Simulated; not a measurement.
Input file for the program:

Input:
```yaml
crystal:
  lattice:
    - [-1.9994353111, 1.9994353111, 5.3249689598]
    - [1.9994353111, -1.9994353111, 5.3249689598]
    - [1.9994353111, 1.9994353111, -5.3249689598]
  atoms:
    - { symbol: Zr, position: [0.0, 0.0, 0.0] }
    - { symbol: Zr, position: [0.75, 0.25, 0.5] }
    - { symbol: O, position: [0.7986105215, 0.7986105215, 0.0] }
    - { symbol: O, position: [0.5486105215, 0.0486105215, 0.5] }
    - { symbol: O, position: [0.9513894785, 0.4513894785, 0.5] }
    - { symbol: O, position: [0.2013894785, 0.2013894785, 0.0] }
kpoints:
  mp_grid: { grid: [10, 10, 10] }
basis: { xc_grid: 2 }
hamiltonian:
  xc: pbesol
  pseudopotentials: { kind: paw }
scf:
  occupations: { method: gaussian, width: 0.01 }
relax:
  f_tol: 0.002
  max_steps: 60
  cell: { stress_tol: 0.015 }
output: { eigenvalues: true }
```

Output (shortened):

```
basis.fft_grid_basis auto: the FFT boxes are laid along the combinations [[1, 0, 1], [0, 1, 1], [0, 0, 1]] of the cell's own vectors, 3.999, 3.999 and 6.029 Å …
Pseudopotential: Zr, paw, valence charge 12
Pseudopotential: O, paw, valence charge 6
Functional definition: PBEsol
Crystal: 6 atoms, lattice volume = 85.151 Å³
Basis set: ecut = 420 eV, 1645 PW (Γ), FFT grids on a1+a3, a2+a3, a3, exchange–correlation on 54×54×90 points (8 copies of the dense FFT grid, shifted against one another)
Bands: 30, of which v1, the nominal top of the filled ones, is band 24 counted from 1 (23 counted from 0)
Symmetry: 16 space group operations
Space group: I41/amd (ITA 141), of the structure as read, at distance tolerance 4.4e-5 Å
k-points: 102 of 1000
SCF iter   1: F=—  HF=-10511.266076 eV  |F-HF|=—  |Δ(HF+E_count)|=         —  Δρ=1.49e-2  dr2=1.51e-1  ethr=1.77e-3  ⟨swp⟩=5.5  Hψ=13145  notcnv=0
preconditioner: auto → Resta (q_TF=auto, 2.480 Å⁻¹)
SCF iter   2: F=—  HF=-10511.233650 eV  |F-HF|=—  |Δ(HF+E_count)|=   3.24e-2  Δρ=4.29e-3  dr2=1.15e-2  ethr=3.16e-4  ⟨swp⟩=2.0  Hψ=5609  notcnv=0  defer=172
SCF iter   3: F=—  HF=-10511.231719 eV  |F-HF|=—  |Δ(HF+E_count)|=   1.93e-3  Δρ=1.43e-3  dr2=1.39e-3  ethr=2.39e-5  ⟨swp⟩=2.1  Hψ=4738  notcnv=0  defer=172
SCF iter   4: F=—  HF=-10511.232266 eV  |F-HF|=—  |Δ(HF+E_count)|=   5.47e-4  Δρ=2.26e-4  dr2=5.72e-5  ethr=2.90e-6  ⟨swp⟩=2.0  Hψ=5575  notcnv=0  defer=172
SCF iter   5: F=—  HF=-10511.232429 eV  |F-HF|=—  |Δ(HF+E_count)|=   1.63e-4  Δρ=5.88e-5  dr2=3.62e-6  ethr=1.19e-7  ⟨swp⟩=2.0  Hψ=4309  notcnv=0  defer=172
SCF iter   6: F=—  HF=-10511.232432 eV  |F-HF|=—  |Δ(HF+E_count)|=   2.91e-6  Δρ=1.33e-5  dr2=1.70e-7  ethr=7.54e-9  ⟨swp⟩=2.8  Hψ=5727  notcnv=0  defer=172
SCF iter   7: F=-10511.232432 eV  HF=-10511.232432 eV  |F-HF|=5.58e-9  |Δ(HF+E_count)|=   3.08e-7  Δρ=2.35e-6  dr2=3.92e-9  ethr=2.08e-10  ⟨swp⟩=8.4  Hψ=12069  notcnv=0
SCF 1 converged in 7 iterations: F = -10511.232432 eV  dr2 = 3.92e-9
relax step   1: F+E_penalty+E_count = -10511.23243231 eV  Δ(F+E_penalty+E_count) = +0.000e0 eV  max|allowed force component| = 1.724e-4 eV/Å  Δτ_max = 0.0000 Å  P = -0.003 GPa  Ω = 85.151 Å³  (7 SCF iters, dr2 threshold 1.00e-7 eV, accepted)
Crystal: 6 atoms, lattice volume = 85.151 Å³
iter 1 solved again at ethr=3.87e-9 eV; its pass at ethr=3.10e-3 eV (dr2=1.86e-6 eV) is discarded
SCF iter   1: F=—  HF=-10511.232335 eV  |F-HF|=—  |Δ(HF+E_count)|=         —  Δρ=3.44e-6  dr2=6.52e-9  ethr=3.87e-9  ⟨swp⟩=4.1  Hψ=23460  notcnv=0
preconditioner: auto → Resta (q_TF=auto, 2.480 Å⁻¹)
SCF iter   2: F=—  HF=-10511.232432 eV  |F-HF|=—  |Δ(HF+E_count)|=   9.77e-5  Δρ=2.07e-6  dr2=3.24e-9  ethr=1.36e-11  ⟨swp⟩=3.0  Hψ=5938  notcnv=0
SCF iter   3: F=—  HF=-10511.232432 eV  |F-HF|=—  |Δ(HF+E_count)|=   1.09e-9  Δρ=1.06e-6  dr2=8.75e-10  ethr=6.76e-12  ⟨swp⟩=2.0  Hψ=4258  notcnv=0
SCF iter   4: F=—  HF=-10511.232432 eV  |F-HF|=—  |Δ(HF+E_count)|=   1.55e-9  Δρ=4.51e-7  dr2=1.21e-10  ethr=1.82e-12  ⟨swp⟩=2.0  Hψ=4182  notcnv=0
SCF iter   5: F=—  HF=-10511.232432 eV  |F-HF|=—  |Δ(HF+E_count)|=  1.71e-10  Δρ=3.16e-7  dr2=3.62e-11  ethr=1.00e-12  ⟨swp⟩=2.0  Hψ=3406  notcnv=0
SCF iter   6: F=-10511.232432 eV  HF=-10511.232432 eV  |F-HF|=0.00e0  |Δ(HF+E_count)|=  1.82e-11  Δρ=1.17e-8  dr2=5.60e-14  ethr=1.00e-12  ⟨swp⟩=4.9  Hψ=13872  notcnv=0
SCF 2 converged in 6 iterations: F = -10511.232432 eV  dr2 = 5.60e-14
relax step   2: F+E_penalty+E_count = -10511.23243231 eV  Δ(F+E_penalty+E_count) = -1.051e-9 eV  max|allowed force component| = 1.652e-4 eV/Å  Δτ_max = 0.0000 Å  P = -0.003 GPa  Ω = 85.151 Å³  stress off target by 3.43e-3 GPa  SCF on the basis re-selected at …
basis re-selected at this cell: Δ(F+E_penalty+E_count) = -1.051e-9 eV, ΔP = +0.000 GPa vs the last step
the relaxation is at rest under the 16 symmetry operations that the run kept from its start: a minimum is not shown …
SCF converged after 6 iterations
Free energy (F): -10511.232432 eV
Harris-Foulkes:  -10511.232432 eV  (|F-HF|=0.00e0)
Internal energy: -10511.232432 eV  (E = F + TS)
E sigma→0 (E₀):  -10511.232432 eV
Fermi energy:    8.844827 eV
--- Per-component energies (eV) ---
  E_band       = -325.686929
  E_kinetic    = 1371.156514
  E_local      = -3283.304375  (includes V_loc(G=0)·N_el)
  E_nonlocal   = 347.387398
  E_hartree    = 1150.068153
  E_xc         = -615.416306
  E_vxc        = -758.524252  (∫ρ·V_xc dr)
  E_paw        = -6407.164471  (= ΣΔE_a)
  E_vpaw       = -302.548378  (= ΣTr[D̂ρ^β])
  E_aug_tail   = 0.009858  (compensation charges beyond the density's cutoff)
  E_ewald      = -3074.441795
  E_core_change = 0.472593  (= ΣΔE_core)
  E_smearing   =  0.000000  (= −TS)
  E_closure    = 0.000000  (closes the sum)
  Σ components = -10511.232432   (vs F -10511.232432, Δ=0.00e0)
  [band-id]    e_kinetic+e_local+e_nonlocal+2·e_hartree+e_vxc+e_vpaw+e_augmentation_tail = -325.686930   (vs E_band -325.686929, Δ=-9.00e-7)
--- Forces (eV/Å), atoms counted from 1 ---
  atom   1  Zr     0.00000000     0.00000000     0.00000000
  atom   2  Zr     0.00000000     0.00000000     0.00000000
  atom   3  O      0.00000000     0.00000000    -0.00016521
  atom   4  O      0.00000000     0.00000000    -0.00016521
  atom   5  O      0.00000000     0.00000000     0.00016521
  atom   6  O      0.00000000     0.00000000     0.00016521
  max |Σ_I F_I| component: 2.71e-18 eV/Å
--- Stress (GPa, compression-positive) ---
       -0.003426       0.000000       0.000000
        0.000000      -0.003426       0.000000
        0.000000       0.000000      -0.001888
  P = ⅓ Tr σ = -0.0029 GPa (-0.029 kbar)
--- Band table (eV; the first three rows and the last of 102) ---
  k-point 0: bands = ["-39.8904", "-39.8057", "-18.5939", "-18.0672", "-18.0672", "-17.9550", "-17.9550", "-17.7552", "-9.6296", "-9.1225", "-8.8408", "-8.6361", "3.2552", "4.0325", "4.0325", "4.5199", "5.4042", "5.4042", "5.4294", "6.1596", "6.5904", …
  k-point 1: bands = ["-39.8873", "-39.8067", "-18.5959", "-18.1151", "-18.0946", "-17.9901", "-17.9590", "-17.7506", "-9.5200", "-9.0317", "-8.7525", "-8.5626", "3.2778", "3.8035", "3.8556", "4.4660", "5.2189", "5.5653", "5.5844", "6.2464", "6.2858", …
  k-point 2: bands = ["-39.8785", "-39.8100", "-18.6021", "-18.2298", "-18.1637", "-18.0794", "-17.9626", "-17.7526", "-9.2272", "-8.7968", "-8.5177", "-8.3675", "3.3469", "3.4158", "3.5040", "4.4253", "4.8088", "5.4026", "5.7058", "5.8443", "5.8872", …
  k-point 101: bands = ["-39.8482", "-39.8482", "-18.1949", "-18.1949", "-18.1066", "-18.1066", "-17.9141", "-17.9141", "-9.1635", "-9.1635", "-8.9326", "-8.9326", "3.7632", "3.7632", "3.9066", "3.9066", "5.5902", "5.5902", "5.8624", "5.8624", "6.2793", …
--- Relaxed structure (1 steps of the walk, 1 accepted, 1 SCFs on fresh bases) ---
  F+E_penalty+E_count = -10511.23243231 eV   max|allowed force component| = 1.652e-4 eV/Å   (the final SCF, on the basis selected at the relaxed cell)
  cell:  # Å, volume = 85.1514 Å³
    - [-1.9994353111, 1.9994353111, 5.3249689598]
    - [1.9994353111, -1.9994353111, 5.3249689598]
    - [1.9994353111, 1.9994353111, -5.3249689598]
  atoms:
    - { symbol: Zr, position: [0.0, 0.0, 0.0] }
    - { symbol: Zr, position: [0.75, 0.25000000000000006, 0.49999999999999994] }
    - { symbol: O, position: [0.7986105215000001, 0.7986105215000001, 0.0] }
    - { symbol: O, position: [0.5486105215, 0.04861052149999999, 0.4999999999999999] }
    - { symbol: O, position: [0.9513894785, 0.4513894785000001, 0.5] }
    - { symbol: O, position: [0.20138947850000002, 0.20138947850000002, 0.0] }
```

Cost: around 18 core-seconds (rough) on shared cores.

Space group I4_1/amd (anatase). The first step of the workflow began from a Materials Project structure, measured or hypothetical; the Crystallography Open Database copy checked does not list it. It is not the phase usual at ambient conditions (space group No. 14). The cell was relaxed with PBEsol under the symmetry of its start; whether a distortion lowers the energy is not shown. The run is not spin-polarised. Scalar-relativistic: spin–orbit coupling is off unless named, which matters more the heavier the elements.

Potentials: the later of the program's two PAW sets.

The program is a plane-wave DFT code.
